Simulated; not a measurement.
MgSe (rock salt, space group No. 225), the unnamed program at the PBE level (PAW): ε∞ = 6.62, cell volume 41.78 Å³. Infrared-active transverse modes:

```json
[
 {"ω_TO (cm⁻¹)": "172.3", "oscillator strength S_xx (e²/amu)": "0.3317"}
]
```

Problem. Compute the static dielectric constant.

Solution. Each mode adds (4.921e7/V) S/ω²: 13.16. So ε0 = 19.8.

Problem. What LO frequency does the Lyddane–Sachs–Teller relation give?

Solution. ω_LO = ω_TO √(ε0/ε∞) = 298 cm⁻¹.

Space group Fm-3m (rock salt). Symmetry was held in the PBE relaxation; phonons on a q-mesh show no instability. Scalar-relativistic: spin–orbit coupling is off unless named, which matters more the heavier the elements.

Potentials: the later of the program's two PAW sets.
